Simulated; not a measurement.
CO on the (100) surface of Ge, space group Fd-3m (No. 227), its top face paired into buckled dimers, its bottom face closed with H (top face towards +c; held atoms: 1, 2, 3, 4, 5, 6, 7, 8, 9, 10, 11, 12), one molecule per 65.0 Å². Starting structure (random tilt, lowest atom C over a bridge Ge-Ge site; the molecule's atoms stand last):

```xyz
34
Lattice="8.0601 0.0000 0.0000 0.0000 8.0601 0.0000 0.0000 0.0000 26.4939" Properties=species:S:1:pos:R:3 pbc="T T T"
Ge    4.0301    2.0150    8.8833
Ge    4.0301    6.0451    8.8833
Ge    0.0000    2.0150    8.8833
Ge    0.0000    6.0451    8.8833
Ge    4.0301    4.0301   10.3082
Ge    4.0301    0.0000   10.3082
Ge    0.0000    4.0301   10.3082
Ge    0.0000    0.0000   10.3082
Ge    6.0451    4.0301   11.7330
Ge    6.0451    0.0000   11.7330
Ge    2.0150    4.0301   11.7330
Ge    2.0150    0.0000   11.7330
Ge    6.1462    6.0451   13.1013
Ge    6.1462    2.0150   13.1013
Ge    1.9646    6.0451   13.2205
Ge    1.9646    2.0150   13.2205
Ge   -0.0506    6.0451   14.7242
Ge   -0.0506    2.0150   14.7242
Ge    4.0643    6.0451   14.6251
Ge    4.0643    2.0150   14.6251
Ge    7.6376    0.0000   16.2514
Ge    7.6376    4.0301   16.2514
Ge    5.2312    0.0000   15.4452
Ge    5.2312    4.0301   15.4452
H     2.8198    2.0150    7.9338
H     2.8198    6.0451    7.9338
H     6.8403    2.0150    7.9476
H     6.8403    6.0451    7.9476
H     5.2584    2.0150    7.9584
H     5.2584    6.0451    7.9584
H     1.2184    2.0150    7.9441
H     1.2184    6.0451    7.9441
C     6.4344    4.0301   18.1714
O     6.7454    5.1117   18.4077
```

The calculation used DFT PBE+D3(BJ), scalar-relativistic, plane waves, PAW. Settings: cutoff 420 eV, Γ-centred mesh 3×3×1 on the computed 34-atom cell, Gaussian smearing of 0.10 eV; no spin polarisation. The cell repeats along c with a dipole correction in the vacuum.

E_ads is per molecule, from the clean relaxed slab and the free relaxed molecule; negative means bound; no zero-point or thermal terms, forces under 0.04 eV/Å, and the free molecule is spin-polarised where open-shell. Heights count from the highest slab atom.

(1) What does it relax to?

Each end is the local minimum that its start leads to.

## Answers

(1) E_ads = -0.50 eV; the molecule stays whole. Final structure after 51 steps:

```
CELL_PARAMETERS angstrom
8.06015 0.00000 0.00000
0.00000 8.06015 0.00000
0.00000 0.00000 26.49388
ATOMIC_POSITIONS crystal
Ge 0.50000 0.25000 0.33530
Ge 0.50000 0.75000 0.33530
Ge 0.00000 0.25000 0.33530
Ge 0.00000 0.75000 0.33530
Ge 0.50000 0.50000 0.38908
Ge 0.50000 0.00000 0.38908
Ge 0.00000 0.50000 0.38908
Ge 0.00000 0.00000 0.38908
Ge 0.75000 0.50000 0.44286
Ge 0.75000 0.00000 0.44286
Ge 0.25000 0.50000 0.44286
Ge 0.25000 0.00000 0.44286
Ge 0.76042 0.75076 0.49406
Ge 0.76032 0.24924 0.49409
Ge 0.24042 0.74995 0.49915
Ge 0.24034 0.25008 0.49916
Ge 0.98982 0.74582 0.55564
Ge 0.98975 0.25428 0.55566
Ge 0.50633 0.75417 0.54959
Ge 0.50613 0.24652 0.54968
Ge 0.94754 0.99999 0.61199
Ge 0.94712 0.50009 0.61542
Ge 0.64676 0.00039 0.58533
Ge 0.63430 0.50034 0.58865
H 0.34941 0.24855 0.29964
H 0.34971 0.75150 0.29952
H 0.84747 0.24928 0.30047
H 0.84763 0.75080 0.30041
H 0.65211 0.24971 0.30028
H 0.65243 0.75027 0.30042
H 0.14996 0.25060 0.29938
H 0.15013 0.74942 0.29944
C 0.48937 0.50083 0.64988
O 0.40198 0.50183 0.68411
```

Wall time of the runs, where recorded: PBE+D3(BJ) cell relaxation (2 atoms), 4.9 s on 4 threads; PBE+D3(BJ) single point (3 runs, 2 to 34 atoms), 1.8 to 23 s each on 8 threads; PBE+D3(BJ) relaxation (3 runs, 32 to 34 atoms), 3.2 to 23 min each on 8 threads. They ran on various Arm Neoverse and Intel Xeon processors. Launch command of the longest: `dft run input.yaml --threads 8 --pin off --max-ram 20480MiB --backend cpu --events-out ev --progress --plain --runs-dir out`. The times give a sense of scale, and aren't a controlled comparison. The hosts were shared, so the times are rough. The program was a development build.
